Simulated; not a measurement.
Zr:
```yaml
crystal:
  lattice:
    - [-1.78725, 1.78725, 1.78725]
    - [1.78725, -1.78725, 1.78725]
    - [1.78725, 1.78725, -1.78725]
  atoms:
    - { symbol: Zr, position: [0.00000, 0.00000, 0.00000] }
```

Relaxed with PBE.

Which orbitals make up the states near the Fermi level in DFT-PBE with PAW potentials?

Within 0.5 eV of the Fermi level: Zr 4d 88 %, Zr 5s 6 %. Projections are on Löwdin-orthogonalised atomic valence shells; empty p or d shells of many metals are not among them.

Tabulate the density of states.

States/eV per cell of 1 atom, in 0.25 eV bins, energy from the Fermi level.

```
E (eV)  total  Zr 4d  Zr 5s  Zr 4p
------  -----  -----  -----  -----
-5.50    0.00   0.00   0.00   0.00
-5.25    0.03   0.00   0.02   0.00
-5.00    0.06   0.00   0.05   0.00
-4.75    0.08   0.00   0.07   0.00
-4.50    0.10   0.00   0.08   0.00
-4.25    0.12   0.00   0.10   0.00
-4.00    0.14   0.01   0.12   0.00
-3.75    0.17   0.01   0.14   0.01
-3.50    0.20   0.03   0.16   0.01
-3.25    0.25   0.05   0.19   0.01
-3.00    0.34   0.10   0.23   0.01
-2.75    0.76   0.42   0.31   0.01
-2.50    0.96   0.63   0.29   0.02
-2.25    1.10   0.81   0.26   0.02
-2.00    1.30   1.04   0.23   0.02
-1.75    1.57   1.33   0.20   0.03
-1.50    0.97   0.86   0.08   0.01
-1.25    0.63   0.58   0.03   0.01
-1.00    0.48   0.45   0.01   0.01
-0.75    1.97   1.89   0.01   0.03
-0.50    2.17   2.08   0.03   0.02
-0.25    1.72   1.59   0.06   0.02
0.00     1.73   1.52   0.10   0.03
0.25     2.32   1.94   0.22   0.03
0.50     1.62   1.36   0.14   0.02
0.75     1.18   0.99   0.08   0.01
1.00     0.84   0.69   0.05   0.01
1.25     0.40   0.29   0.03   0.00
1.50     0.36   0.30   0.01   0.00
1.75     0.37   0.35   0.01   0.00
2.00     0.53   0.51   0.01   0.00
2.25     0.86   0.81   0.02   0.00
2.50     0.94   0.89   0.02   0.00
2.75     1.06   1.01   0.02   0.00
3.00     1.24   1.19   0.02   0.00
3.25     1.39   1.33   0.02   0.00
3.50     1.40   1.36   0.01   0.00
3.75     1.57   1.53   0.01   0.00
4.00     1.52   1.47   0.02   0.00
4.25     2.89   2.76   0.08   0.00
4.50     2.27   2.05   0.14   0.00
4.75     1.18   0.90   0.20   0.00
```

Space group Im-3m (bcc (W type)). This is a known high-temperature phase of the composition, computed here at zero pressure and temperature. Symmetry was held in the PBE relaxation. At this level the phase is mechanically unstable. No spin polarisation was allowed. Spin–orbit coupling is left out wherever it is not named.

Potentials: the later of the program's two PAW sets.
